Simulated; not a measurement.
A starting guess for AlGaAs2:

```xyz
4
Lattice="4.0001 0.0000 0.0000 0.0000 4.0001 0.0000 0.0000 0.0000 5.6570" Properties=species:S:1:pos:R:3 pbc="T T T"
Ga     0.0000     0.0000     0.0000
As     2.0000     0.0000     1.4123
Al     2.0000     2.0000     2.8285
As     0.0000     2.0000     4.2447
```

Task: What pressure and largest force component does r²SCAN in a plane-wave PAW code find here?

Result: 0.7 GPa and 0.07 eV/Å.

Task: Cell and atoms are relaxed under the start's symmetry. What changes?

Result: The volume grows by 0.9 % and the energy changes by -1 meV/atom; space group P-4m2. Structure at the end of this first relaxation, on a coarse k-mesh:
```xyz
4
Lattice="4.0158 0.0000 0.0000 0.0000 4.0158 0.0000 0.0000 0.0000 5.6619" Properties=species:S:1:pos:R:3 pbc="T T T"
Ga     0.0000     0.0000     0.0000
As     2.0079     0.0000     1.4191
Al     2.0079     2.0079     2.8309
As     0.0000     2.0079     4.2428
```

The start of the workflow was typed in or built on a structure type; neither database checked (COD, Materials Project) lists it. Whether it is the stable phase at ambient conditions was not checked. Symmetry was held in the r²SCAN relaxation; its stability against distortions is not shown here.

Potentials: the later of the program's two PAW sets.
